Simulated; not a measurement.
Task: AlBW in space group Cmcm (No. 63; W on 4c, Al on 4c, B on 4c) is relaxed with the unnamed program at the r²SCAN level (PAW). What lattice parameters of the conventional cell result?

Result: a = 3.200 Å, b = 13.919 Å, c = 3.107 Å.

Task: Give the free coordinates with the occupied sites.

Result: In one choice of origin and axes:

```json
[
 {"atom": "W", "site": "4c", "symmetry": "m2m", "x": "0.0000", "y": "0.0903", "z": "0.7500"},
 {"atom": "Al", "site": "4c", "symmetry": "m2m", "x": "0.0000", "y": "0.6999", "z": "0.2500"},
 {"atom": "B", "site": "4c", "symmetry": "m2m", "x": "0.0000", "y": "0.5345", "z": "0.2500"}
]
```

Task: Is it a metal or does it have a gap at this level?

Result: No gap at this level.

The measured cell (COD 4343329, doi:10.1021/acs.inorgchem.5b00049; 293 K, pressure taken as ambient) has 11.51 Å³ per atom; the computed volume differs by 0.2 %, which includes thermal expansion and zero-point motion.

The workflow started from an entry of the Crystallography Open Database (COD, 293 K). Whether it is the stable phase at ambient conditions was not checked. Symmetry was held in the r²SCAN relaxation; its stability against distortions is not shown here. The run is not spin-polarised. Scalar-relativistic: spin–orbit coupling is off unless named, which matters more the heavier the elements.

Potentials: the later of the program's two PAW sets.
